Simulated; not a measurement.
# BaTiO3 with sulfur replacing O: gradients before and after relaxing the atoms

Start: a supercell of BaTiO3 (cubic perovskite type, Pm-3m) built from a refined structure from the COD, with all atoms left at the host's positions.

Space group I4/mmm (No. 139); a = 8.0120, c = 8.0120 Å.

| site | Wyckoff | site symmetry | x | y | z |
| --- | --- | --- | --- | --- | --- |
| Ba | 8h | m.2m | 0.7500 | 0.2500 | 0.0000 |
| Ti5 | 4e | 4mm | 0.0000 | 0.0000 | 0.7500 |
| Ti6 | 4d | -4m2 | 0.5000 | 0.0000 | 0.7500 |
| S | 2a | 4/mmm | 0.0000 | 0.0000 | 0.0000 |
| O10 | 4c | mmm. | 0.5000 | 0.0000 | 0.0000 |
| O12 | 2b | 4/mmm | 0.0000 | 0.0000 | 0.5000 |
| O13 | 16n | .m. | 0.0000 | 0.2500 | 0.7500 |

One atom of each set is listed; the run and its k-mesh use a cell of 20 atoms with edges of 6.94, 6.94, 6.94 Å.

The numbers come from a DFT calculation (PBE, plane waves and PAW, scalar-relativistic, 420 eV cutoff, Γ-centred 3×3×3 k-points, Fermi–Dirac smearing 0.01 eV).

The largest force at the start is 7.8 eV/Å. Relaxing the ions at fixed cell moves them by 0.171 Å at most (atom 5, Ti) and 0.081 Å rms. End positions:

Ba (0.7467, 0.2533, 0.0000)
Ti5 (0.0000, 0.0000, 0.7286)
Ti6 (0.5000, 0.0000, 0.7500)
S (0.0000, 0.0000, 0.0000)
O10 (0.5000, 0.0000, 0.0000)
O12 (0.0000, 0.0000, 0.5000)
O13 (0.0000, 0.2510, 0.7387)

| site | moved (Å) | first shell before | first shell after | V_zz before (10²¹ V/m²) | η before |
| --- | --- | --- | --- | --- | --- |
| Ba | 0.037 | 1 S at 2.83 Å, 11 O at 2.83 Å | 11 O at 2.75–2.92 Å, 1 S at 2.87 Å | -0.99 | 0.82 |
| Ti5 | 0.171 | 1 S at 2.00 Å, 5 O at 2.00 Å | 5 O at 1.83–2.01 Å, 1 S at 2.17 Å | -4.40 | 0.00 |
| Ti6 | 0.000 | 6 O at 2.00 Å | 6 O at 2.00 Å | -0.095 | 0.00 |
| S | 0.000 | 2 Ti at 2.00 Å, angle 180° | 2 Ti at 2.17 Å, angle 180° | -4.45 | 0.00 |
| O10 | 0.000 | 2 Ti at 2.00 Å, angle 180° | 2 Ti at 2.00 Å, angle 180° | 2.68 | 0.21 |
| O12 | 0.000 | 2 Ti at 2.00 Å, angle 180° | 2 Ti at 1.83 Å, angle 180° | 1.51 | 0.00 |
| O13 | 0.091 | 2 Ti at 2.00 Å, angle 180° | 2 Ti at 2.00–2.01 Å, angle 180° | 2.57 | 0.11 |

Question: What are V_zz and η after the relaxation?

Answer: 

```tsv
site	V_zz after	η after	change of V_zz
Ba	-0.55	0.20	+0.44
Ti5	-5.52	0.00	-1.12
Ti6	-0.092	0.00	0.00
S	-0.56	0.00	+3.89
O10	2.71	0.76	+0.03
O12	-0.20	0.00	-1.71
O13	2.72	0.02	+0.15
```

The largest change of V_zz is on S, from -4.45 to -0.56. In per cent, |V_zz| changes by -45 on Ba, +25 on Ti, -87 on S, +1 to +6 on O (all sites that start above 0.5, bar those whose gradient vanishes or changes sign or whose main axis turns by over 40°). On O10, Ba V_xx and V_yy change places (or their axes turn by over 50°), so the two values of η hide a larger change. V_zz changes sign on O12 (same axis).

The defect repeats with the cell of 20 atoms, so it feels its images: sites between two images don't show the values beside a lone defect, and zeros or small values of η there can come from the images' arrangement. O carries a gradient in the pure host already, so the values there aren't the defect's effect alone. This high-symmetry form of BaTiO3 is unstable when cold, to polar off-centring of Ti. The symmetry of the cell holds that distortion back, wholly or in part, and it would change the field gradients, the more the larger the distortion.
Before: Without spin–orbit coupling (the program notes it for Ba) the gradients can shift by some per cent, and by up to a factor of two, as the program warns. The cell keeps the host's lattice, where the PBE pressure is 13 GPa. The neighbours have not yet relaxed around the defect (largest force 7.8 eV/Å), so the values at and beside it are those of a strained start, not of the defect in a real crystal.
After: The relaxation keeps the site symmetry 4/mmm of the start, so the impurity can't leave its site, and an angle of 180° at it is imposed, not found; a start off the site could end lower. Without spin–orbit coupling (the program notes it for Ba) the gradients can shift by some per cent, and by up to a factor of two, as the program warns. The cell keeps the host's lattice, where the PBE pressure is 12 GPa.

Of two timed runs behind this (inputs of 20 atoms), the shorter took 22 s of wall time and the longer 74 s, on one thread of Intel Xeon Platinum 8488C (Sapphire Rapids). Launch command: `dft run input.yaml --threads 1 --pin off --max-ram 3072MiB --backend cpu --events-out ev --progress --plain --runs-dir out`. The machines were shared, so the times are rough. The program was a development build.
